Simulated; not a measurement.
The relaxed structure here is a generated cell of SiNi: the first start was made by placing the elements on the sites of a structure type, and the end was not matched to a known phase here, so it may be hypothetical. Known forms of SiNi include space group No. 62.

The end point of a relaxation of SiNi. Space group Fm-3m (No. 225), rock salt type. Level of theory: PBEsol (plane waves to 420 eV, PAW, scalar-relativistic).

```cif
data_Ni4Si4
_chemical_formula_sum 'Si4 Ni4'
_space_group_name_H-M_alt 'Fm-3m'
_space_group_IT_number 225
_space_group_name_Hall '-F 4 2 3'
_cell_length_a 4.68304
_cell_length_b 4.68304
_cell_length_c 4.68304
_cell_angle_alpha 90.000
_cell_angle_beta 90.000
_cell_angle_gamma 90.000
loop_
_atom_site_label
_atom_site_type_symbol
_atom_site_symmetry_multiplicity
_atom_site_Wyckoff_symbol
_atom_site_fract_x
_atom_site_fract_y
_atom_site_fract_z
_atom_site_occupancy
Si1 Si 4 a 0.00000 0.00000 0.00000 1
Ni1 Ni 4 b 0.50000 0.50000 0.50000 1
```
(The calculation used a cell of 2 atoms; values per cell refer to that cell.)

```json
{
 "volume_per_atom": "12.84 Å³",
 "band_gap": "zero (metallic)",
 "Density of states at the Fermi level": "about 0.53 states/eV/atom (0.05 eV Fermi–Dirac broadening, 17×17×17 k-mesh)",
 "magnetic_moment": "zero (the starting moments vanished)",
 "shortest_distances": "Ni–Si 2.34 Å; Si–Si 3.31 Å; Ni–Ni 3.31 Å",
 "k-mesh": "17×17×17"
}
```

No spin polarisation in the result: the starting moments vanished. A magnetic state may lie lower.

The run could not lose the symmetry of its start: the end is stationary, and may be a saddle point rather than a minimum.

All atoms sit on sites fixed by symmetry, so only the cell could relax.
